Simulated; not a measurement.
ZrO2 (space group Pnma)

```
CELL_PARAMETERS angstrom
      7.64613     0.00000     0.00000
      0.00000     3.42458     0.00000
      0.00000     0.00000     5.39403
ATOMIC_POSITIONS crystal
  Zr 0.83016 0.25000 0.14321
  Zr 0.16984 0.75000 0.85679
  Zr 0.66984 0.75000 0.64321
  Zr 0.33016 0.25000 0.35679
  O  0.10996 0.25000 0.10887
  O  0.89004 0.75000 0.89113
  O  0.39004 0.75000 0.60887
  O  0.60996 0.25000 0.39113
  O  0.35725 0.75000 0.13055
  O  0.64275 0.25000 0.86945
  O  0.14275 0.25000 0.63055
  O  0.85725 0.75000 0.36945
```

The slice is a (100) plane (indices of the conventional cell) through the point (0.857, 0.750, 0.369) (fractional), spanned by u = [010] and v = [001] in vectors of this cell: u (3.42 Å) and v (5.39 Å, at 90° to u). It covers one period; positions are fractions (u, v).

Calculation: PBEsol (plane waves to 420 eV, PAW, scalar-relativistic). k mesh 4×8×5. These are valence fields of a PAW run, semicore shells included where kept as valence: close to a nucleus they are smooth pseudo fields. This structure of ZrO2 comes from the Materials Project and wasn't matched to a measured cell, so whether it has been observed is unchecked; the measured ambient cells at hand have space group No. 14 or 29 or 137 or 225. ZrO2 is run without spin polarisation. ZrO2 was relaxed with its symmetry unable to fall.

Task: Around which element is the density of the lowest conduction band (whole band as if filled, smooth part) largest on this plane?

Result: Zr. Mean over a disc round each atom, of radius 0.45 times the shortest bond: Zr 0.033, O 0.009 e/Å³.

Task: Around which element is the density of the highest valence band (whole band, smooth part) largest on this plane?

Result: O. Mean over a disc round each atom, of radius 0.45 times the shortest bond: O 0.029, Zr 0.003 e/Å³.

Task: Predict the map of the density of the lowest conduction band (whole band as if filled, smooth part) on the slice.

Result: 
```
v \ u   0.00   0.13   0.27   0.40   0.53   0.67   0.80   0.93
-----  -----  -----  -----  -----  -----  -----  -----  -----
0.88   0.003  0.011  0.022  0.033  0.033  0.029  0.016  0.006
0.75   0.001  0.007  0.039  0.042  0.008  0.056  0.019  0.002
0.62   0.004  0.004  0.005  0.028  0.044  0.012  0.004  0.004
0.50   0.017  0.011  0.004  0.005  0.007  0.004  0.006  0.016
0.38   0.002  0.006  0.008  0.006  0.005  0.007  0.008  0.004
0.25   0.003  0.009  0.013  0.011  0.010  0.012  0.012  0.005
0.12   0.007  0.002  0.004  0.008  0.009  0.007  0.003  0.005
0.00   0.002  0.015  0.004  0.013  0.018  0.007  0.007  0.012
```

Values: density of the lowest conduction band (whole band as if filled, smooth part) in e/Å³.
